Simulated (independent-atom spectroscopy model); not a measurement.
**X-ray reflectivity of Al₂O₃ / MgO**

Calculated: specular X-ray reflectivity by Parratt recursion with Névot-Croce roughness and Henke factors; no beam divergence or background; θ is the grazing angle of incidence, not 2θ. Photon energy 10000 eV; layers from the top.

```
layer  density (g/cm³)  thickness (nm)  roughness of its top (nm)
Al₂O₃             3.87            24.6                       0.47
  MgO             3.58       substrate                       0.67
```

(θ (°), log₁₀ R): (0.080, 0.00), (0.110, 0.00), (0.140, -0.01), (0.170, -0.01), (0.200, -0.01), (0.230, -0.22), (0.260, -0.97), (0.290, -1.27), (0.320, -1.46), (0.350, -1.78), (0.380, -1.99), (0.410, -2.07), (0.440, -2.21), (0.470, -2.43), (0.500, -2.58), (0.530, -2.63), (0.560, -2.72), (0.590, -2.88), (0.620, -3.04), (0.650, -3.09), (0.680, -3.13), (0.710, -3.24), (0.740, -3.39), (0.770, -3.49), (0.800, -3.51), (0.830, -3.57), (0.860, -3.69), (0.890, -3.81), (0.920, -3.86), (0.950, -3.89), (0.980, -3.96), (1.010, -4.08), (1.040, -4.17), (1.070, -4.20), (1.100, -4.24), (1.130, -4.32), (1.160, -4.43), (1.190, -4.50), (1.220, -4.53), (1.250, -4.57), (1.280, -4.66), (1.310, -4.76), (1.340, -4.81), (1.370, -4.84), (1.400, -4.90), (1.430, -4.99), (1.460, -5.07), (1.490, -5.12), (1.520, -5.15), (1.550, -5.22)

The reflectivity stays below one half from 0.26° on. Away from its ends the grid shows no minima deeper than 0.02 in log₁₀ R, and log₁₀ R is -5.2 at 1.55°.
